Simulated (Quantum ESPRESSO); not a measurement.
Field gradients of Sr₂ZnWO₆ from the PAW reconstruction of the field gradient on a scalar-relativistic PBE ground state (a modified build of Quantum ESPRESSO, JTH datasets). The input of pw.x:

```
&CONTROL
  calculation = 'scf'
  prefix = 'x'
  pseudo_dir = './pseudo'
  outdir = './out'
  tprnfor = .true.
/
&SYSTEM
  ibrav = 0
  nat = 10
  ntyp = 4
  ecutwfc = 45
  ecutrho = 180
  occupations = 'fixed'
  nbnd = 45
/
&ELECTRONS
  conv_thr = 1e-11
/
ATOMIC_SPECIES
Sr 87.620 Sr.GGA_PBE-JTH.UPF
Zn 65.380 Zn.GGA_PBE-JTH.UPF
W 183.840 W.GGA_PBE-JTH.UPF
O 15.999 O.GGA_PBE-JTH.UPF
CELL_PARAMETERS angstrom
    0.000000000000     4.035525000000     4.035525000000
    4.035525000000     0.000000000000     4.035525000000
    4.035525000000     4.035525000000     0.000000000000
ATOMIC_POSITIONS crystal
Sr     0.750000000000     0.750000000000     0.750000000000
Sr     0.250000000000     0.250000000000     0.250000000000
Zn     0.500000000000     0.500000000000     0.500000000000
W      0.000000000000     0.000000000000    -0.000000000000
O      0.758970000000     0.758970000000     0.241030000000
O      0.241030000000     0.241030000000     0.758970000000
O      0.241030000000     0.758970000000     0.758970000000
O      0.758970000000     0.241030000000     0.241030000000
O      0.758970000000     0.241030000000     0.758970000000
O      0.241030000000     0.758970000000     0.241030000000
K_POINTS automatic
5 5 5 0 0 0
```
The geometry is a computed Materials Project entry, not a measured one. It is Sr2ZnWO6 in Fm-3m; whether this form has been observed was not checked. Stability against distortions was not tested. Forces on the atoms reach 0.48 eV/Å at this level. The run has no spin polarisation.

Vzz is the sum of three terms, each taken along its main axis: the smooth valence density, the ions (nucleus and frozen core) with the augmentation charges of all other spheres, and the all-electron minus smooth density in the atom's own sphere. The split hangs on the datasets.  Cores are frozen. Against all-electron runs on small test molecules, this scheme's |Vzz| missed by −2 to +6 % on O.

| site | smooth valence density | ions and other spheres | own sphere | Vzz (a.u.) |
|---|---|---|---|---|
| O (atoms 5, 6, 7, 8, 9, 10) | -0.263 | 0.335 | ___ | ___ |

Question: What belongs in the gaps?

Answer: 
- O (atoms 5, 6, 7, 8, 9, 10), own sphere: 0.176
- O (atoms 5, 6, 7, 8, 9, 10), Vzz (a.u.): 0.248
